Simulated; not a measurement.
Here is the system:

K₂PdBr₄:
```cif
data_Br4K2Pd
_chemical_formula_sum 'K2 Pd1 Br4'
_space_group_name_H-M_alt 'P 1'
_space_group_IT_number 1
_cell_length_a 7.34303
_cell_length_b 7.34303
_cell_length_c 4.29339
_cell_angle_alpha 90.000
_cell_angle_beta 90.000
_cell_angle_gamma 90.000
loop_
_space_group_symop_operation_xyz
  'x, y, z'
loop_
_atom_site_label
_atom_site_type_symbol
_atom_site_fract_x
_atom_site_fract_y
_atom_site_fract_z
_atom_site_occupancy
K1 K 0.00000 0.50000 0.50000 1
K2 K 0.50000 0.00000 0.50000 1
Pd1 Pd 0.00000 0.00000 0.00000 1
Br1 Br 0.76578 0.76578 0.00000 1
Br2 Br 0.23422 0.23422 0.00000 1
Br3 Br 0.23422 0.76578 0.00000 1
Br4 Br 0.76578 0.23422 0.00000 1
```

This is the PBEsol-relaxed structure.

### Question
All from the unnamed program at the PBEsol level (PAW), unless another level is named. Predict the smallest direct gap on the standard path.

### Answer
1.21 eV.

### Question
What about the weight of the conduction-edge state by species (Voronoi cells)?

### Answer
Br 54 %, Pd 44 %, K 2 %.

### Question
And the valence-band maximum?

### Answer
at X.

Space group P4/mmm. The first step of the workflow began from a Materials Project structure, measured or hypothetical; the Crystallography Open Database files this formula in space group No. 123, but the cells were not matched. Its standing as an ambient phase is unchecked. The PBEsol relaxation kept the symmetry of its start; its stability against distortions is not shown here. The run is not spin-polarised. Scalar-relativistic: spin–orbit coupling is off unless named, which matters more the heavier the elements.

Potentials: the later of the program's two PAW sets.
